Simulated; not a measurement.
CmSe in the WC-type structure

Method: PBE, scalar-relativistic; collinear spin; PAW, 420 eV, Γ-centred 10×10×10 mesh, 0.05 eV Gaussian smearing; PAW files: the program's generated set soft_2.

```cif
data_structure
_symmetry_space_group_name_H-M 'P 1'
_symmetry_Int_Tables_number 1
_cell_length_a 3.9331
_cell_length_b 3.9331
_cell_length_c 3.9074
_cell_angle_alpha 90.000
_cell_angle_beta 90.000
_cell_angle_gamma 120.000
_cell_volume 52.35
loop_
_atom_site_label
_atom_site_type_symbol
_atom_site_fract_x
_atom_site_fract_y
_atom_site_fract_z
_atom_site_occupancy
Cm1 Cm 0.00000 0.00000 0.00000 1
Se1 Se 0.66667 0.33333 0.50000 1
```

This is a trial structure: such lanthanide and actinide compounds mostly take the rock-salt structure.

The geometry is fixed. Moments are started on Cm in several ways. q is the propagation vector of an order in a doubled cell, in units of this cell's reciprocal vectors; doubled cells take an equivalent mesh or are counted from a ferromagnetic run in the same cell, unless said otherwise. Energies count from the first row, the state in which the cell was relaxed.

The starts:
- ferromagnetic
- no spin polarisation
- antiparallel, q = (0, 0, 1/2)
- antiparallel, q = (0, 1/2, 0)
- antiparallel, q = (0, 1/2, 1/2)

Q: Which start ends lowest?

A: Lowest: ferromagnetic, though «antiparallel, q = (0, 0, 1/2)» lies within 1.3 meV/atom, too near to part.

```
                          start  largest typed moment (μB)  ΔE (meV/atom)  gap on the mesh (eV)  P (GPa)  final spin moments (μB)
                  ferromagnetic                      7.71*            0.0                 metal      0.0                  Cm 6.97
           no spin polarisation                       0.00         2428.8                 metal     -6.1                     none
  antiparallel, q = (0, 0, 1/2)                       7.00            1.3                 metal     -0.4           Cm 6.85, -6.85
  antiparallel, q = (0, 1/2, 0)                       7.00           38.4                 metal     -0.3           Cm 6.73, -6.73
antiparallel, q = (0, 1/2, 1/2)                       7.00           15.2                  0.07     -0.5           Cm 6.75, -6.75
```

A star marks runs that didn't start from the typed moments alone: they went on from the state of an earlier run.

The row without spin polarisation prices the pairing of the open shell's electrons, not a magnetic ordering energy.

Only orders that fit these small cells were tried, so the real crystal's order may be another.

Without a U the 5f levels of Cm lie too near the Fermi level, so their share of the states there, and what hangs on it, is overstated. No spin–orbit coupling, a notable omission for heavy elements. Site moments are of spin, integrated over atomic spheres.

The open shells may stand above their lowest state.

Timing: 7 of the runs behind this (inputs of 2 to 4 atoms) needed 20 to 75 s of wall time each (median 27 s), on 2 threads (processor not recorded). Of these: PBE fixed-volume relaxation (2 atoms), 25 s; PBE single point (5 runs, 2 to 4 atoms), 20 to 75 s each. The times give a sense of scale, and aren't a controlled comparison. The program was a development build.
